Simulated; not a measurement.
Be (bcc (W type), Im-3m) at seven volumes, plane-wave PAW LDA, scaled uniformly. One row is withheld.

| V (Å³/atom) | P (GPa) |
|---|---|
| 6.783 | ? |
| 7.006 | 9.14 |
| 7.230 | 4.28 |
| 7.454 | 0.03 |
| 7.677 | -3.71 |
| 7.901 | -7.00 |
| 8.124 | -9.89 |

Fit the shown pressures and predict the withheld one.

P = (3/2)B₀(x^(7/2) − x^(5/2))[1 + (3/4)(B′ − 4)(x − 1)] with x = (V₀/V)^(2/3). Least squares on the six rows gives V₀ = 7.455 Å³/atom, B₀ = 133 GPa, B′ = 3.29. At V = 6.783, x = 1.0650 and P = 14.65 GPa. The run itself gave 14.68 GPa.

The workflow started from a Materials Project entry (that database holds measured and hypothetical structures alike); the Crystallography Open Database copy checked does not list it. It is not the phase usual at ambient conditions (space group No. 194). The cell was relaxed with LDA under the symmetry of its start; its stability against distortions is not shown here.

Potentials: the earlier of the program's two PAW sets. The files were generated under PBE; for other functionals the program regenerates the frozen cores, and for LDA and PBEsol the local potential too.
